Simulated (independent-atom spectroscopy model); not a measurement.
Microprobe k-ratios of Ta₂Be

Material: Ta₂Be, density 13.872 g/cm³ (from a DFT-relaxed cell). k-ratios are calculated against notional pure-element standards by Monte Carlo with 8000 tracks; absorption is included, secondary fluorescence is not, and H to Be give no line.

Beam 5 keV at normal incidence, take-off angle 40°.

```tsv
line	mass share (%)	k-ratio	k / mass fraction	escaping fraction	mean depth (nm)
Ta Mα	97.6	0.946	0.97	0.95	22
```

Run: 0.60 s of CPU time on 1 thread of Intel(R) Xeon(R) Processor @ 2.60GHz (shared host), peak memory 0.87 GiB. The time includes the standards where they had not yet been cached.
